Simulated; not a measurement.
MnSO₄:
```
CELL_PARAMETERS angstrom
      2.64278    -4.02977     0.00000
      2.64278     4.02977     0.00000
      0.00000     0.00000     6.79578
ATOMIC_POSITIONS crystal
  Mn 0.00000 0.00000 0.00000
  Mn 0.00000 0.00000 0.50000
  S  0.64708 0.35292 0.75000
  S  0.35292 0.64708 0.25000
  O  0.23137 0.30797 0.25000
  O  0.76863 0.69203 0.75000
  O  0.30797 0.23137 0.75000
  O  0.69203 0.76863 0.25000
  O  0.25318 0.74682 0.42971
  O  0.74682 0.25318 0.57029
  O  0.74682 0.25318 0.92971
  O  0.25318 0.74682 0.07029
```
The run started spin-polarised and ended ferromagnetic.

Relaxed with r²SCAN. Special points in fractions of this cell's reciprocal vectors: Γ (0.000, 0.000, 0.000); Y (-0.500, 0.500, 0.000); C0 (-0.358, 0.642, 0.000); Σ0 (0.358, 0.358, 0.000); Z (0.000, 0.000, 0.500); A0 (0.358, 0.358, 0.500); E0 (-0.358, 0.642, 0.500); T (-0.500, 0.500, 0.500); S (0.000, 0.500, 0.000); R (0.000, 0.500, 0.500).

**Question.** List the band energies nearest the valence-band maximum at these points for plane-wave PAW r²SCAN.

**Answer.** In eV from the valence-band maximum; about four levels below and three above (degenerate sets whole), none deeper than 8.9 eV; points with the same levels are listed once.

```tsv
k	below	above
Γ ↑	-1.24 -1.05 -0.57 -0.55	3.39 6.20 6.42
Y ↑	-1.35 -1.04 -0.48 0.00	5.09 6.15 6.29
C0 ↑	-1.34 -0.96 -0.77 -0.13	5.76 6.48 7.05
Z ↑	-0.90 -0.90 -0.86 -0.86	4.66 4.66 7.26 7.26
A0 ↑	-1.19 -1.19 -0.39 -0.39	6.17 6.17 7.53 7.53
T ↑	-0.81 -0.81 -0.57 -0.57	5.64 5.64 7.03 7.03
S ↑	-1.54 -1.32 -0.58 -0.19	5.93 5.96 7.03
R ↑	-1.28 -1.28 -0.52 -0.52	6.22 6.22 7.47 7.47
Γ ↓	-3.03 -2.53 -2.33 -2.21	2.93 3.57 3.60
Y ↓	-2.70 -2.69 -2.66 -2.39	2.69 3.35 3.47
C0 ↓	-2.90 -2.79 -2.77 -2.54	2.89 3.50 3.55
Z ↓	-3.05 -3.05 -2.21 -2.21	3.35 3.35 3.65 3.65
A0 ↓	-2.83 -2.83 -2.70 -2.70	3.35 3.35 3.57 3.57
T ↓	-2.70 -2.70 -2.57 -2.57	3.23 3.23 3.54 3.54
S ↓	-2.81 -2.77 -2.66 -2.64	3.07 3.59 3.63
R ↓	-2.84 -2.84 -2.76 -2.76	3.49 3.49 3.67 3.67
```

Space group Cmcm. The workflow started from a Materials Project entry (that database holds measured and hypothetical structures alike); the Crystallography Open Database files this formula in space group No. 63, but the cells were not matched. Its standing as an ambient phase is unchecked. Symmetry was held in the r²SCAN relaxation; its stability against distortions is not shown here. The levels are those of the ferromagnetic state, which is not the lowest found: of 2 collinear orders compared on a 6×6×4 mesh, the antiferromagnetic one came out slightly lower in energy and has a wider gap (3.71 against 2.69 eV on that mesh). The program gave a warning on the electronic state, which may not be the lowest. No Hubbard U is applied.

Potentials: the later of the program's two PAW sets.
